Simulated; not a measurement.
HgO (space group Pnma)

```
HgO
1.0
    6.61388     0.00000     0.00000
    0.00000     5.55467     0.00000
    0.00000     0.00000     3.58052
Hg O
4 4
Direct
  0.61494   0.75000   0.74702
  0.38506   0.25000   0.25298
  0.88506   0.25000   0.24702
  0.11494   0.75000   0.75298
  0.86338   0.75000   0.07696
  0.13662   0.25000   0.92304
  0.63662   0.25000   0.57696
  0.36338   0.75000   0.42304
```

E(V) scan at fixed shape, V₀ the volume above. The atoms relax within the cell's symmetry.

Computed with PBEsol (plane waves to 420 eV, PAW, scalar-relativistic). k mesh 5×6×9 (Γ-centred), Fermi-Dirac smearing 0.05 eV. Stress and pressure are positive under compression. HgO was relaxed with its symmetry unable to fall. Spin-orbit coupling is left out, though Hg is heavy.

At one point of the scan the stress tensor (GPa) is:

```
  -1.99     0.00     0.00
   0.00    -0.96     0.00
   0.00     0.00    -1.06
```

Q: Which point is it?
A. V/V₀ = 1.060
B. V/V₀ = 1.036
C. V/V₀ = 1.024
D. V/V₀ = 1.012

A: B, V/V₀ = 1.036

(Under strain, the slope of the energy per volume gives the stress and its curvature an elastic modulus.)
